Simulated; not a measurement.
One crystal and one scan (energy against volume) at two levels, PBE (plane waves to 420 eV, PAW, scalar-relativistic) and PBEsol (plane waves to 420 eV, PAW, scalar-relativistic), each from its own relaxed cell and on its own mesh. The cell shown is that of PBE.

PbS (rock salt)

```
PbS
1.0
    0.00000     3.00453     3.00453
    3.00453     0.00000     3.00453
    3.00453     3.00453     0.00000
Pb S
1 1
Cartesian
  0.00000   0.00000   0.00000
  3.00453   3.00453   3.00453
```

Equation-of-state scan: isotropic scaling of the cell above, V₀ being its volume. Symmetry pins the atoms to their sites.

Energies are smeared free energies. PbS was relaxed with its symmetry unable to fall. Spin-orbit coupling is left out, though Pb is heavy. The relaxation of PbS began in Pnma and ended in this group. Both scans cover V/V₀ from 0.900 to 1.100.

ΔE (meV/atom), each from the relaxed starting cell of its own level:

| V/V₀ | PBE | PBEsol |
|---|---|---|
| 0.900 | 53.7 | 57.7 |
| 0.920 | 33.1 | 35.5 |
| 0.940 | 17.9 | 19.2 |
| 0.960 | 7.7 | 8.2 |
| 0.980 | 1.8 | 2.0 |
| 1.000 | 0.0 | 0.0 |
| 1.020 | 1.7 | 1.9 |
| 1.040 | 6.7 | 7.2 |
| 1.060 | 14.5 | 15.6 |
| 1.080 | 25.0 | 26.9 |
| 1.100 | 37.7 | withheld |

Problem. Estimate the PBEsol value at 1.100 from the PBE value there and the ratio of the two levels in the two nearest given rows on that side of the minimum.

Solution. At 1.080 and 1.060 the ratio PBEsol/PBE averages 1.076, which gives 1.076 × 37.7 = 40.6 meV/atom. The calculation gives 40.7 meV/atom, +8.0 % against PBE.

(A scan under strain: stresses follow from slopes of the energy per volume, elastic moduli from its curvatures.)
